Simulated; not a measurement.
Mo₂N₃:
```
CELL_PARAMETERS angstrom
      2.88184     0.00000     0.00000
     -1.44092     2.49574     0.00000
      0.00000     0.00000    37.00000
ATOMIC_POSITIONS crystal
  N  0.33333 0.66667 0.43102
  Mo 0.00000 0.00000 0.46092
  N  0.33333 0.66667 0.50000
  Mo 0.00000 0.00000 0.53908
  N  0.33333 0.66667 0.56898
```
Free-standing layer in the xy plane with vacuum along z and no interaction between images.

Relaxed with r²SCAN+D4. Special points in fractions of this cell's reciprocal vectors: Γ (0.000, 0.000, 0.000); M (0.500, 0.000, 0.000); K (0.333, 0.333, 0.000).

Task: List the band energies nearest the Fermi level at these points for DFT-r²SCAN+D4 with PAW potentials.

Result: In eV from the Fermi level; about four levels below and three above (degenerate sets whole), none deeper than 8.9 eV; points with the same levels are listed once.

| k | below | above |
|---|---|---|
| Γ | -4.45 -4.45 -3.56 -3.56 -2.21 | 0.18 0.18 0.86 |
| M | -3.72 -2.98 -2.35 -0.14 | 0.53 2.32 2.55 |
| K | -2.29 -1.97 -1.79 -0.84 | 0.84 1.72 2.50 |

Space group P-6m2 (prismatic M2X3-type). The layer was typed in or built on a layer type; whether it exists free-standing was not checked. The r²SCAN+D4 relaxation kept the symmetry of its start; whether a distortion lowers the energy is not shown. The workflow began spin-polarised and lost its moments. Scalar-relativistic: spin–orbit coupling is off unless named, which matters more the heavier the elements.

Potentials: the later of the program's two PAW sets.
